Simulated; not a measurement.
Starting cell, TiAl$_{3}$ (D022 type, space group I4/mmm):

```
CELL_PARAMETERS angstrom
     -1.92294     1.92294     4.30997
      1.92294    -1.92294     4.30997
      1.92294     1.92294    -4.30997
ATOMIC_POSITIONS crystal
  Al 0.50000 0.50000 0.00000
  Al 0.75000 0.25000 0.50000
  Al 0.25000 0.75000 0.50000
  Ti 0.00000 0.00000 0.00000
```

In this cell atom 2 (Al, nearest neighbour Al at 2.719 Å; its periodic images, 3.85 Å or more away, move with it) is moved by s towards the nearest neighbour, unit vector (0.707, -0.707, 0.000); all other atoms and the cell stay fixed.

Level of theory: PBE (plane waves to 420 eV, PAW, scalar-relativistic). k mesh 14×14×14 (Γ-centred), Fermi-Dirac smearing 0.05 eV. The energy includes the smearing's −TS. With partly filled bands, energies and forces of such displacements shift with the k mesh and the smearing. TiAl3 is run without spin polarisation. TiAl3 was relaxed with its symmetry unable to fall. ΔE is measured from the undisplaced structure. The last digit holds for this mesh only.

```
s (Å)   ΔE (meV/cell)
------  -------------
-0.540         1240.1
-0.432          735.5
-0.324          389.0
-0.216          165.2
-0.108           40.1
0.000             0.0
0.108            40.1
0.216           165.2
0.324           389.0
0.432           735.5
0.540          1240.1
```

Problem. What force constant k = d²E/ds² at s = 0 does the table give?

Solution. 6.8 eV/Å². It is the second difference of the nearest points, corrected with the next pair.

Problem. With k = 6.82 eV/Å² from the forces, is the well harmonic out to s = 0.540 Å?

Solution. ½ks² = 994 meV/cell against the computed 1240 meV/cell, so the well is stiffer than harmonic there.

(For displaced atoms, the force is minus the slope of the energy, and its curvature is a force constant, which sets phonon frequencies.)
